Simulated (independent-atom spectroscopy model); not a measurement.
TbAc₃: electron-excited X-ray lines

Material: TbAc₃, density 8.286 g/cm³ (from a DFT-relaxed cell). Calculated thin-foil intensities (RBEB ionisation, xraylib yields and rates) for an ideal detector. Only a fixed set of main lines is modelled (Kα, Kβ; from Sc Lℓ, Lη, Lα, Lβ1-4,6,15, Lγ1-3; from Gd Mα and Mβ, which are rough), and Siegbahn partners within 80 eV are merged at their weighted mean. Lines under 0.5 % are left out.

Conditions: 80 keV beam, spectrum up to 10 keV.

Peaks as energy (keV) (assignment, relative intensity): 1.239 (Tb Mα1,2, 12.2), 1.272 (Tb Mβ, 4.7), 2.911 (Ac Mα1,2, 100.0), 3.054 (Ac Mβ, 56.1), 5.546 (Tb Lℓ, 0.68), 6.269 (Tb Lα1,2, 16.2), 6.940 (Tb Lβ4, 1.4), 6.977 (Tb Lβ1, 7.1), 7.097 (Tb Lβ3, 1.9), 7.367 (Tb Lβ2,15, 2.7), 8.105 (Tb Lγ1, 1.2), 8.413 (Tb Lγ2,3, 0.80).

Problem. How do the shares of the listed intensity compare with the atomic fractions?

Solution. Ac: 76.1 % of the intensity, 75.0 % of the atoms; Tb: 23.9 % of the intensity, 25.0 % of the atoms. Ionisation cross sections and fluorescence yields differ from line to line.
